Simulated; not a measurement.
# How far is this Be2SbP3 from the hull?

Theory: DFT PBE, scalar-relativistic, plane waves, PAW. All cells share a 420 eV cutoff and Γ-centred k meshes spaced at most about 0.3 Å⁻¹ (about 0.25 or finer for metals, 2π included). No spin polarisation.

Energies over the elements count from the elements' standard structures at the same level, with no fitted energy shifts. The references include black phosphorus.

These are static total energies at zero pressure. These runs have no spin–orbit coupling, which can matter for Sb. The reference form of P is held partly by dispersion forces, which this level lacks.

The competitors are the elements and 3 reference phases of this chemical system (from databases or known types: Be3P2, BeP2, SbP), relaxed at the same level; other known phases may be missing.

The candidate was reached from: random cell.

```xyz
6
Lattice="5.0875 0.0000 0.0000 0.0000 5.0875 0.0000 0.0000 0.0000 4.8691" Properties=species:S:1:pos:R:3 pbc="T T T"
Be    0.0000    2.5437    0.0000
Be    2.5437    0.0000    0.0000
Sb    2.5437    2.5437    2.4345
P     0.0000    2.5437    2.4345
P     2.5437    0.0000    2.4345
P     2.5437    2.5437    0.0000
```

The lowest competing mixture at this composition:

```tsv
phase	space group	source	share of atoms	ΔE_f (eV/atom)
Sb	-	element	0.1667	-0.0015
Be3P2	Ia-3 (No. 206)	Materials Project	0.2083	-0.251
BeP2	C2/c (No. 15)	Materials Project	0.6250	-0.350
```

The lowest database cell of Sb (-0.0015) lies slightly below the reference, hence the non-zero entry.

Question: What are the hull's energy here, the candidate's formation energy and its margin?

Answer: The hull lies at -0.271 eV/atom, the weighted sum of the last column. The candidate has 0.715 eV/atom, which is 0.99 eV/atom above it. The candidate matches no cell in the subsets of the Crystallography Open Database and the Materials Project at hand. The margin is far too high for a likely synthesis.
